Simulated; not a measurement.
An input:

Input:
```yaml
crystal:
  lattice:
    - [-1.3318784601, 2.7796187399, 2.3338626335]
    - [1.3318784601, -2.7796187399, 2.3338626335]
    - [1.3318784601, 2.7796187399, -2.3338626335]
  atoms:
    - { symbol: C, position: [0.6701346083, 0.6746286486, 0.3447632569] }
    - { symbol: C, position: [0.3298653917, 0.3253713514, 0.6552367431] }
    - { symbol: C, position: [0.8298653917, 0.1746286486, 0.0044940403] }
    - { symbol: C, position: [0.1701346083, 0.8253713514, 0.9955059597] }
    - { symbol: C, position: [0.25, 0.25, 0.0] }
    - { symbol: C, position: [0.75, 0.75, 0.0] }
kpoints:
  mp_grid: { grid: [12, 12, 12] }
  band_path:
    path:
      - [[0.0, 0.0, 0.0], [0.5, -0.5, 0.5], [0.3073982613, -0.3073982613, 0.6926017387]]  # Γ-X-F_0
      - [[-0.3073982613, 0.3073982613, 0.3073982613], [0.0, 0.0, 0.0], [0.4262463486, 0.4262463486, -0.4262463486]]  # Σ_0-Γ-Λ_0
      - [[0.5737536514, -0.4262463486, 0.4262463486], [0.5, -0.5, 0.5]]  # G_0-X
      - [[0.0, 0.0, 0.0], [0.0, 0.5, 0.0], [0.25, 0.25, 0.25], [0.5, 0.0, 0.0], [0.0, 0.0, 0.0], [0.0, 0.0, 0.5], [0.25, 0.25, 0.25]]  # Γ-R-W-S-Γ-T-W
      - [VBM, CBM]
    npoints: 10
basis: { xc_grid: 2 }
hamiltonian:
  xc: pbe
  pseudopotentials: { paw: { folder: ./paw }, kind: paw }
scf:
  n_extra_bands: 12
  convergence: { dr2_threshold: 0.0000000001 }
  occupations: { method: fixed }
checkpoint: { write: static.run }
output:
  forces: true
  stress: true
  eigenvalues: true
  cutoff_correction: 700 eV
  dos:
    e_range: [-15.0, 12.0]
    de: 0.05
    nscf_kmesh: { grid: [18, 18, 18] }
    projected: { site_lists: { cell: [C] } }
```

### Question
How many symmetry operations and irreducible k-points will the run report?

### Answer
8 operations, 280 of 1728 k-points.

### Question
With a cutoff of 420 eV, how many plane waves at Γ?

### Answer
671.

It took roughly 40 core-seconds on shared server cores.

Space group Ibam. The start of the workflow was typed in or built on a structure type; neither database checked (COD, Materials Project) lists it. It is not the phase usual at ambient conditions (space group No. 194, 227). The cell was relaxed with PBE under the symmetry of its start; whether a distortion lowers the energy is not shown. The volume moved by 20 % from the start of the relaxation.

Potentials: the earlier of the program's two PAW sets.

The program is a plane-wave DFT code.
